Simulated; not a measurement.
Relaxed Be (bcc, W type):

```xyz
2
Lattice="-2.4614 2.4614 2.4614 1.2307 -1.2307 1.2307 1.2307 1.2307 -1.2307" Properties=species:S:1:pos:R:3 pbc="T T T"
Be     0.0000     0.0000     0.0000
Be    -1.2307     1.2307     1.2307
```

The atoms are displaced by Q × the pattern below (from a DFPT mode at N = (0.5, 0.0, 0.0), largest move 1; Q in Å), at fixed cell. (q is in reciprocal vectors of the primitive cell; the cell shown is doubled to hold the pattern.)

| atom | x | y | z |
|---|---|---|---|
| Be1 | 0.000 | 0.707 | -0.707 |
| Be2 | 0.000 | -0.707 | 0.707 |

All values below come from LDA (plane waves to 420 eV, PAW, scalar-relativistic). k mesh 13×26×26 (Γ-centred), Fermi-Dirac smearing 0.05 eV. The energy includes the smearing's −TS. Compression counts positive. With partly filled bands, energies and forces of such displacements shift with the k mesh and the smearing. Be was relaxed with its symmetry unable to fall. This structure of Be comes from the Materials Project and wasn't matched to a measured cell, so whether it has been observed is unchecked; the measured ambient cells at hand have space group No. 194. The zero of ΔE is the undisplaced structure.

```json
[
 {"Q (Å)": "-0.275", "P (GPa)": "4.0", "ΔE (meV/cell)": "…"},
 {"Q (Å)": "-0.229", "P (GPa)": "2.9", "ΔE (meV/cell)": "…"},
 {"Q (Å)": "-0.183", "P (GPa)": "2.0", "ΔE (meV/cell)": "0.9"},
 {"Q (Å)": "-0.138", "P (GPa)": "1.2", "ΔE (meV/cell)": "-1.5"},
 {"Q (Å)": "-0.092", "P (GPa)": "0.5", "ΔE (meV/cell)": "-0.9"},
 {"Q (Å)": "-0.046", "P (GPa)": "0.1", "ΔE (meV/cell)": "-0.4"},
 {"Q (Å)": "0.000", "P (GPa)": "0.0", "ΔE (meV/cell)": "0.0"},
 {"Q (Å)": "0.046", "P (GPa)": "0.1", "ΔE (meV/cell)": "-0.4"},
 {"Q (Å)": "0.092", "P (GPa)": "0.5", "ΔE (meV/cell)": "-0.9"},
 {"Q (Å)": "0.138", "P (GPa)": "1.2", "ΔE (meV/cell)": "-1.5"},
 {"Q (Å)": "0.183", "P (GPa)": "2.0", "ΔE (meV/cell)": "0.9"},
 {"Q (Å)": "0.229", "P (GPa)": "2.9", "ΔE (meV/cell)": "…"},
 {"Q (Å)": "0.275", "P (GPa)": "4.0", "ΔE (meV/cell)": "…"}
]
```

**Question.** Complete the blanks.

**Answer.** 
- -0.275, ΔE (meV/cell): 55.6
- -0.229, ΔE (meV/cell): 16.3
- 0.229, ΔE (meV/cell): 16.3
- 0.275, ΔE (meV/cell): 55.6

(A displaced cell: forces are minus the slopes of the energy, force constants its curvatures, and phonons follow from these.)
